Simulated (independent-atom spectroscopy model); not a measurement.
## X-ray fluorescence of Ba₂PrTaO₆

Material: Ba₂PrTaO₆, density 7.124 g/cm³ (from a DFT-relaxed cell). Calculated with the Sherman equation for a thick sample under monochromatic light: primary fluorescence only, ideal detector. Only a fixed set of main lines is modelled (Kα, Kβ; from Sc Lℓ, Lη, Lα, Lβ1-4,6,15, Lγ1-3; from Gd Mα and Mβ, which are rough), and Siegbahn partners within 80 eV are merged at their weighted mean. Lines under 1 keV or 0.3 % are left out.

Input settings:

```yaml
task: "xrf"
elements: ["Ba", "Pr", "Ta", "O"]
counts: [2, 1, 1, 6]
density: 7.124   # g/cm^3
photon_energy: 30.0   # keV
incidence_angle: 45   # deg
take_off_angle: 45   # deg
```

Conditions: 30 keV photons, incidence 45°, take-off 45° from the surface.

```
energy (keV)  assignment  relative intensity  depth (μm)
       1.709    Ta Mα1,2                 1.9        0.38
       1.766       Ta Mβ                0.63        0.37
       3.954       Ba Lℓ                0.46         1.8
       4.453       Pr Lℓ                0.49         2.4
       4.465    Ba Lα1,2                16.1         2.4
       4.827      Ba Lβ1                11.9         2.9
       4.897    Ba Lβ3,4                10.1         3.0
       5.031    Pr Lα1,2                16.5         3.2
       5.157   Ba Lβ2,15                 3.6         3.4
       5.489      Pr Lβ1                 8.0         2.5
       5.497      Pr Lβ4                 2.3         2.5
       5.531      Ba Lγ1                 1.7         2.6
       5.593      Pr Lβ3                 3.6         2.6
       5.804    Ba Lγ2,3                 1.8         2.4
       5.851   Pr Lβ2,15                 2.1         2.5
       6.327      Pr Lγ1                 1.2         2.3
       6.610    Pr Lγ2,3                 1.3         2.4
       7.173       Ta Lℓ                 3.4         2.8
       8.140    Ta Lα1,2               100.0         3.8
       8.428       Ta Lη                 1.9         4.2
       9.213      Ta Lβ4                21.1         5.2
       9.316      Ta Lβ6                 1.5         5.4
       9.343      Ta Lβ1                91.5         5.4
       9.488      Ta Lβ3                28.9         5.6
       9.651   Ta Lβ2,15                26.6         5.8
      10.895      Ta Lγ1                19.7         6.3
      11.251    Ta Lγ2,3                14.2         6.1
```

The depth is the 1/e sampling depth of each line in this geometry.

No peak is listed for O: its lines are not excited, lie outside the range or fall under the cut.
